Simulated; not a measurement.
AlH$_{3}$:
Space group R-3c, hexagonal axes (No. 167); a = 4.344 Å, b = 4.344 Å, c = 11.773 Å, α = 90.00°, β = 90.00°, γ = 120.00°

```tsv
atom	site	symmetry	x	y	z
Al	6b	-3.	0.0000	0.0000	0.0000
H	18e	.2	0.3474	0.3474	0.7500
```
(The calculation used a cell of 8 atoms; values per cell refer to that cell.)

This is the PBEsol-relaxed structure.

Question: All from PBEsol in a plane-wave PAW code, unless another level is named. Predict the Born charges (a third of the trace).

Answer: Al +2.67, H -0.89 e.

Question: Give the electronic dielectric constant ε∞ (DFPT).

Answer: 4.96 (xx = yy), 5.17 (zz).

The workflow started from a Materials Project entry (that database holds measured and hypothetical structures alike); the Crystallography Open Database files this formula in space group No. 167, but the cells were not matched. Its standing as an ambient phase is unchecked. The PBEsol relaxation kept the symmetry of its start; whether a distortion lowers the energy is not shown.

Potentials: the later of the program's two PAW sets.
